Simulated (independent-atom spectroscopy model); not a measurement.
## X-ray fluorescence of Li₂Co₃TeO₈

Material: Li₂Co₃TeO₈, density 4.728 g/cm³ (from a DFT-relaxed cell). Calculated with the Sherman equation for a thick sample under monochromatic light: primary fluorescence only, ideal detector. Only a fixed set of main lines is modelled (Kα, Kβ; from Sc Lℓ, Lη, Lα, Lβ1-4,6,15, Lγ1-3; from Gd Mα and Mβ, which are rough), and Siegbahn partners within 80 eV are merged at their weighted mean. Lines under 1 keV or 0.3 % are left out.

Input settings:

```yaml
task: "xrf"
elements: ["Li", "Co", "Te", "O"]
counts: [2, 3, 1, 8]
density: 4.728   # g/cm^3
photon_energy: 20.216   # keV
incidence_angle: 45   # deg
take_off_angle: 45   # deg
```

Conditions: 20.216 keV photons, incidence 45°, take-off 45° from the surface.

```
energy (keV)  assignment  relative intensity  depth (μm)
       3.768    Te Lα1,2                 2.7         5.1
       4.029      Te Lβ1                 1.9         6.1
       4.101    Te Lβ3,4                 1.5         6.3
       4.302   Te Lβ2,15                0.50         7.1
       6.925    Co Kα1,2               100.0         9.3
       7.649    Co Kβ1,3                17.0          12
```

The depth is the 1/e sampling depth of each line in this geometry.

No peak is listed for Li, O: its lines are not excited, lie outside the range or fall under the cut.
